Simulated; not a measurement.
CaS (rock salt) was relaxed and computed twice (plane waves, PAW), once with PBEsol and once with r²SCAN.

```
                                                                                                     run 1                                     run 2
-------------------------------  -------------------------------------------------------------------------  ----------------------------------------
cell                             a = 5.696 Å, b = 5.696 Å, c = 5.696 Å, α = 90.00°, β = 90.00°, γ = 90.00°  a = b = c = 5.6332 Å, α = β = γ = 90.00°
gap (eV)                                                                                              2.80                                      2.16
ΔH_f (eV/atom)                                                                                       -2.46                                     -2.22
B₀ by P(V) fit (GPa)                                                                                  61.4                                      61.6
K_Hill (GPa)                                                                                          61.4                                      61.6
G_Hill (GPa)                                                                                          43.2                                      42.0
ε∞                                                                                                    4.59                                      5.21
electron conductivity mass (mₑ)                                                                       0.42                                      0.40
Θ_D (K)                                                                                                472                                       463
```

Question: Which run used which functional?

Answer: Run 1 is r²SCAN, run 2 is PBEsol.

All cells were relaxed under the symmetry of their starts (and spin orders); stability against distortions was not tested throughout.

Potentials: the later of the program's two PAW sets.

The program is a plane-wave DFT code.

Formation energies count from the lowest solids of the elements computed at the same level, not from gases.
